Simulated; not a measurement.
What moves the field gradients of Cu₃BPd₃?

Cell of run 1: a measured structure from the Crystallography Open Database (COD), taken as it stands.

Space group Fd-3m:1 (No. 227); a = 11.1360 Å.

| site | Wyckoff | site symmetry | x | y | z |
| --- | --- | --- | --- | --- | --- |
| Cu1 | 32e | .3m | 0.8337 | 0.8337 | 0.3337 |
| Cu9 | 16c | .-3m | 0.6250 | 0.6250 | 0.1250 |
| B | 16d | .-3m | 0.1250 | 0.1250 | 0.6250 |
| Pd | 48f | 2.mm | 0.0542 | 0.2500 | 0.7500 |

One atom of each set is listed; the run and its k-mesh use a cell of 28 atoms with edges of 7.87, 7.87, 7.87 Å.

Relaxed positions (PBE, cell held):

Cu1 (0.8324, 0.8324, 0.3324)
Cu9 (0.6250, 0.6250, 0.1250)
B (0.1250, 0.1250, 0.6250)
Pd (0.0536, 0.2500, 0.7500)

All runs are DFT with the program (plane waves and PAW, scalar-relativistic unless spin–orbit coupling is named, Γ-centred meshes, Fermi–Dirac smearing where given) in this cell.

Run 1: PBE, atoms as given; 420 eV, 5×5×5 k-points, smearing 0.05 eV.
Run 2: PBE, atoms relaxed; 420 eV, 5×5×5 k-points, smearing 0.05 eV.
Run 3: r2SCAN, at the relaxed atoms; 500 eV, 5×5×5 k-points, smearing 0.05 eV.

```tsv
run	Cu1 V_zz (η)	Cu9 V_zz (η)	B V_zz (η)	Pd V_zz (η)
1	-0.34 (0.00)	1.34 (0.00)	0.11 (0.00)	-2.42 (0.81)
```

The results of the other runs, out of order. V_zz in 10²¹ V/m².

| result | Cu1 V_zz (η) | Cu9 V_zz (η) | B V_zz (η) | Pd V_zz (η) |
| --- | --- | --- | --- | --- |
| A | -0.48 (0.00) | 1.19 (0.00) | 0.11 (0.00) | -2.29 (0.67) |
| B | -0.40 (0.00) | 1.17 (0.00) | 0.12 (0.00) | -2.34 (0.77) |

Question: Which result belongs to which run?

Answer: A is run 3, B is run 2. Taken one at a time, the positions of the atoms (as given or relaxed) move the tensors on these sites by up to 0.16 (largest principal value of the change, on Cu9), the functional (r2SCAN with its higher cutoff) by 0.16 (Pd). Without a gap such differences can lie within the error of the k-mesh, so this order isn't firm.

Without spin–orbit coupling (the program notes it for Pd) the gradients can shift by some per cent, and by up to a factor of two, as the program warns. With these PAW files V_zz is typically within 2 to 3 % of all-electron values, but misses above 10 % occur on Pd. In runs 1, 2, 3 there is no gap above 0.1 eV, so the gradients can move by 10 % or more with the k-mesh. In run 1 the atoms aren't at the calculated equilibrium (largest force 0.26 eV/Å). The cell isn't the equilibrium one in runs 1, 2 (calculated pressure 5, 5 GPa), and the entry's cell may itself be off.

Cost: 3 timed runs behind this (inputs of 28 atoms) took 1.7 to 3.2 min of wall time each, on 2 threads of Intel Xeon at 2.5 GHz (Skylake/Cascade Lake). Launch command: `dft run input.yaml --threads 2 --pin off --max-ram 5120MiB --backend cpu --events-out ev --progress --plain --runs-dir out`. The hosts were shared, and the program was a development build.
